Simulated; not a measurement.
A starting guess for ZrO2:

```xyz
12
Lattice="5.1505 0.0000 0.0000 0.0000 5.2116 0.0000 -0.8529 0.0000 5.2485" Properties=species:S:1:pos:R:3 pbc="T T T"
Zr     1.2408     0.2059     1.0933
Zr     3.4833     2.8117     1.5310
Zr     3.0568     5.0057     4.1552
Zr     0.8143     2.3999     3.7175
O      0.0665     1.7287     1.8091
O      4.6575     4.3345     0.8151
O      4.2311     3.4829     3.4393
O     -0.3599     0.8771     4.4334
O      1.9070     3.9447     2.5151
O      2.8171     1.3389     0.1092
O      2.3907     1.2669     2.7334
O      1.4805     3.8727     5.1393
```

What pressure and largest force component does plane-wave PAW LDA find here?

-7.1 GPa and 0.15 eV/Å.

Cell and atoms are relaxed under the start's symmetry. What changes?

The volume shrinks by 3.3 % and the energy changes by -10 meV/atom; space group P2_1/c. Structure at the end of this relaxation, on a 5×5×5 k-mesh:
```xyz
12
Lattice="5.0853 0.0000 -0.0124 0.0000 5.1810 0.0000 -0.8547 0.0000 5.1710" Properties=species:S:1:pos:R:3 pbc="T T T"
Zr     1.2335     0.2204     1.0789
Zr     3.4245     2.8109     1.4942
Zr     2.9971     4.9606     4.0797
Zr     0.8061     2.3701     3.6643
O      0.0805     1.7682     1.7429
O      4.5774     4.3586     0.8302
O      4.1501     3.4128     3.4156
O     -0.3469     0.8223     4.3284
O      1.8651     3.9277     2.4840
O      2.7929     1.3373     0.0890
O      2.3655     1.2532     2.6745
O      1.4377     3.8437     5.0695
```

The LDA relaxation kept the symmetry of its start. No spin polarisation was allowed.

Potentials: the later of the program's two PAW sets.
